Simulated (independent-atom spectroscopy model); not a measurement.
# X-ray reflectivity of Bi₂Se₃ / SiO₂

Calculated: specular X-ray reflectivity by Parratt recursion with Névot-Croce roughness and Henke factors; no beam divergence or background; θ is the grazing angle of incidence, not 2θ. Photon energy 6930.3 eV; layers from the top.

| layer | density (g/cm³) | thickness (nm) | roughness of its top (nm) |
| --- | --- | --- | --- |
| Bi₂Se₃ | 6.29 | 7.56 | 0.89 |
| SiO₂ | 2.2 | substrate | 0.11 |

(θ (°), log₁₀ R): (0.100, -0.03), (0.150, -0.04), (0.200, -0.07), (0.250, -0.12), (0.300, -0.30), (0.350, -0.46), (0.400, -0.63), (0.450, -0.84), (0.500, -1.07), (0.550, -1.35), (0.600, -1.67), (0.650, -2.06), (0.700, -2.58), (0.750, -3.31), (0.800, -3.72), (0.850, -3.23), (0.900, -2.96), (0.950, -2.86), (1.000, -2.84), (1.050, -2.88), (1.100, -2.98), (1.150, -3.12), (1.200, -3.32), (1.250, -3.58), (1.300, -3.93), (1.350, -4.38), (1.400, -4.80), (1.450, -4.66), (1.500, -4.38), (1.550, -4.20), (1.600, -4.11), (1.650, -4.08), (1.700, -4.10), (1.750, -4.16), (1.800, -4.26), (1.850, -4.38), (1.900, -4.52), (1.950, -4.65), (2.000, -4.77), (2.050, -4.84)

The reflectivity stays below one half from 0.3° on. Away from its ends the grid shows 2 minima deeper than 0.02 in log₁₀ R, and log₁₀ R is -4.8 at 2.05°.
